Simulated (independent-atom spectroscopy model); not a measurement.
**CeCoSi: ion backscattering**

Material: CeCoSi, density 6.807 g/cm³ (from a DFT-relaxed cell). Simulated ion backscattering from a thin film (Rutherford cross sections with L'Ecuyer screening, mean atomic weights, no energy loss or resonances); ideal resolution, and atoms about as light as the ion give no peak.

Input settings:

```yaml
task: "rbs"
elements: ["Ce", "Co", "Si"]
counts: [1, 1, 1]
density: 6.807   # g/cm^3
ion: "H"
ion_energy: 0.2   # MeV
scattering_angle: 150   # deg
```

Conditions: 0.2 MeV ¹H ions, scattering angle 150°.

| energy (keV) | assignment | relative intensity | kinematic factor | cross section (b/sr) |
| --- | --- | --- | --- | --- |
| 174.9 | Si | 6.1 | 0.8747 | 7.22 |
| 187.6 | Co | 22.5 | 0.9382 | 26.6 |
| 194.7 | Ce | 100.0 | 0.9735 | 118 |

Question: How do the shares of the listed intensity compare with the atomic fractions?

Answer: Ce: 77.8 % of the intensity, 33.3 % of the atoms; Co: 17.5 % of the intensity, 33.3 % of the atoms; Si: 4.7 % of the intensity, 33.3 % of the atoms. The Rutherford cross section grows roughly as Z².
